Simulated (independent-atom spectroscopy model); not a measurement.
X-ray reflectivity of WO₃ / Nb / SiO₂

Model calculation of the specular X-ray reflectivity by Parratt recursion with Névot-Croce roughness and Henke factors; no beam divergence or background; θ is the grazing angle of incidence, not 2θ. Photon energy 8047.8 eV; layers from the top.

```
layer  density (g/cm³)  thickness (nm)  roughness of its top (nm)
  WO₃             6.12            49.9                       0.91
   Nb             7.42            29.3                       0.46
 SiO₂              2.2       substrate                        0.2
```

```
θ (°)  log₁₀ R
 0.06    -0.01
 0.07    -0.01
 0.08    -0.01
 0.09    -0.02
  0.1    -0.02
 0.11    -0.02
 0.12    -0.02
 0.13    -0.03
 0.14    -0.03
 0.15    -0.03
 0.16    -0.03
 0.17    -0.04
 0.18    -0.04
 0.19    -0.04
  0.2    -0.05
 0.21    -0.05
 0.22    -0.05
 0.23    -0.06
 0.24    -0.06
 0.25    -0.07
 0.26    -0.08
 0.27    -0.09
 0.28    -0.10
 0.29    -0.12
  0.3    -0.14
 0.31    -0.19
 0.32    -0.29
 0.33    -0.48
 0.34    -0.52
 0.35    -0.92
 0.36    -0.93
 0.37    -0.69
 0.38    -1.05
 0.39    -1.48
  0.4    -1.34
 0.41    -1.29
 0.42    -1.08
 0.43    -1.25
 0.44    -2.07
 0.45    -1.77
 0.46    -1.45
 0.47    -1.62
 0.48    -1.84
 0.49    -1.63
  0.5    -1.65
 0.51    -2.21
 0.52    -2.67
 0.53    -1.79
 0.54    -1.62
 0.55    -1.81
 0.56    -2.43
 0.57    -2.54
 0.58    -2.15
 0.59    -2.23
  0.6    -2.79
 0.61    -2.54
 0.62    -2.05
 0.63    -1.96
 0.64    -2.20
 0.65    -3.12
```

The reflectivity stays below one half from 0.33° on. Away from its ends the grid shows 7 minima deeper than 0.02 in log₁₀ R, and log₁₀ R is -3.1 at 0.65°.
